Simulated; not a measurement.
Here is the system:

Ti4AlN3:
```cif
data_Al2N6Ti8
_chemical_formula_sum 'Ti8 Al2 N6'
_space_group_name_H-M_alt 'P 1'
_space_group_IT_number 1
_cell_length_a 2.96225
_cell_length_b 2.96225
_cell_length_c 23.26684
_cell_angle_alpha 90.000
_cell_angle_beta 90.000
_cell_angle_gamma 120.000
loop_
_space_group_symop_operation_xyz
  'x, y, z'
loop_
_atom_site_label
_atom_site_type_symbol
_atom_site_fract_x
_atom_site_fract_y
_atom_site_fract_z
_atom_site_occupancy
Ti1 Ti 0.33333 0.66667 0.44627 1
Ti2 Ti 0.66667 0.33333 0.55373 1
Ti3 Ti 0.66667 0.33333 0.94627 1
Ti4 Ti 0.33333 0.66667 0.05373 1
Ti5 Ti 0.00000 0.00000 0.65397 1
Ti6 Ti 0.00000 0.00000 0.34603 1
Ti7 Ti 0.00000 0.00000 0.15397 1
Ti8 Ti 0.00000 0.00000 0.84603 1
Al1 Al 0.66667 0.33333 0.75000 1
Al2 Al 0.33333 0.66667 0.25000 1
N1 N 0.66667 0.33333 0.10545 1
N2 N 0.33333 0.66667 0.89455 1
N3 N 0.33333 0.66667 0.60545 1
N4 N 0.66667 0.33333 0.39455 1
N5 N 0.00000 0.00000 0.50000 1
N6 N 0.00000 0.00000 0.00000 1
```

This is the PBEsol-relaxed structure.

Task: All from PBEsol (plane waves, PAW), unless another level is named. Give the electronic character.

Result: metallic (no gap).

Task: Give the formation energy from the elements (no fitted shifts).

Result: -1.62 eV/atom.

Task: And the density of states at the Fermi level?

Result: 0.15 states/eV per atom (mean over ±0.08 eV).

Space group P6_3/mmc. The workflow started from a Materials Project entry (that database holds measured and hypothetical structures alike); the Crystallography Open Database files this formula in space group No. 194, but the cells were not matched. Whether it is the stable phase at ambient conditions was not checked. Symmetry was held in the PBEsol relaxation; whether a distortion lowers the energy is not shown. The run is not spin-polarised. The references are the lowest solids computed at this level, not always the standard phases (solids in place of the gases).

Potentials: the later of the program's two PAW sets.
